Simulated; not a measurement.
Ba$_{4}$Sb$_{2}$O in space group I4/mmm (No. 139; Ba on 4e, Ba on 4c, Sb on 4e, O on 2b) at seven volumes, DFT-PBEsol with PAW potentials, shape and atoms relaxed at each. One row is withheld.

```tsv
V (Å³/atom)	P (GPa)	gap on the k-mesh (eV)
31.805	4.50	0.32
32.854	2.75	0.40
33.902	1.27	0.47
34.951	0.00	0.53
36.000	?	?
37.048	-1.99	0.63
38.097	-2.77	0.68
```

### Question
Fit the shown pressures and predict the withheld one.

### Answer
Third-order Birch–Murnaghan: P = (3/2)B₀(x^(7/2) − x^(5/2))[1 + (3/4)(B′ − 4)(x − 1)] with x = (V₀/V)^(2/3). Least squares on the six rows gives V₀ = 34.953 Å³/atom, B₀ = 38.79 GPa, B′ = 4.36. At V = 36.000, x = 0.9805 and P = -1.07 GPa. The run itself gave -1.07 GPa.

### Question
Do the same for the gap.

### Answer
A parabola in y = ln(V/V₀) gives E_g = 0.53 + (1.9)y + (-3)y² eV; at y = 0.0295 that is 0.58 eV. The run gave 0.58 eV.

The workflow started from a Materials Project entry (that database holds measured and hypothetical structures alike); the Crystallography Open Database files this formula in space group No. 139, but the cells were not matched. Its standing as an ambient phase is unchecked. The PBEsol relaxation kept the symmetry of its start; its stability against distortions is not shown here. Scalar-relativistic: spin–orbit coupling is off unless named, which matters more the heavier the elements.

Potentials: the later of the program's two PAW sets.
